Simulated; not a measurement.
An input:

Input:
```yaml
crystal:
  lattice:
    - [3.1920286524, 0.0, 0.0]
    - [0.0, 3.1920286524, 0.0]
    - [0.0, 0.0, 3.1920286524]
  atoms:
    - { symbol: Zr, position: [0.5, 0.5, 0.5] }
    - { symbol: Cu, position: [0.0, 0.0, 0.0] }
kpoints:
  mp_grid: { grid: [13, 13, 13] }
  band_path:
    path:
      - [[0.0, 0.0, 0.0], [0.0, 0.5, 0.0], [0.5, 0.5, 0.0], [0.0, 0.0, 0.0], [0.5, 0.5, 0.5], [0.0, 0.5, 0.0]]  # Γ-X-M-Γ-R-X
      - [[0.5, 0.5, 0.5], [0.5, 0.5, 0.0]]  # R-M
    npoints: 18
basis: { xc_grid: 2 }
hamiltonian:
  xc: lda
  pseudopotentials: { kind: paw }
scf:
  n_extra_bands: 8
  convergence: { dr2_threshold: 0.0000000001 }
  occupations: { method: gaussian, width: 0.1 }
checkpoint: { write: metal.run }
output:
  forces: true
  stress: true
  eigenvalues: true
  cutoff_correction: 700 eV
  dos:
    e_range: [-15.0, 12.0]
    de: 0.05
    nscf_kmesh: { grid: [19, 19, 19] }
    projected: { site_lists: { cell: [Cu, Zr] } }
```

### Question
How many symmetry operations and irreducible k-points will the run report?

### Answer
48 operations, 84 of 2197 k-points.

### Question
With a cutoff of 420 eV, how many plane waves at Γ?

### Answer
619.

It took around 18 core-seconds (rough) on shared server cores.

Space group Pm-3m (CsCl type). The first step of the workflow began from a Materials Project structure, measured or hypothetical; the Crystallography Open Database copy checked does not list it. With Zr and Cu taken as one species the cell has the higher symmetry Im-3m, so it may be an ordered model of a mixed-site phase. Whether it is the stable phase at ambient conditions was not checked. The LDA relaxation kept the symmetry of its start; of distortions, only those at the zone centre were tested. No spin polarisation was allowed.

Potentials: the later of the program's two PAW sets.

The program is a plane-wave DFT code.
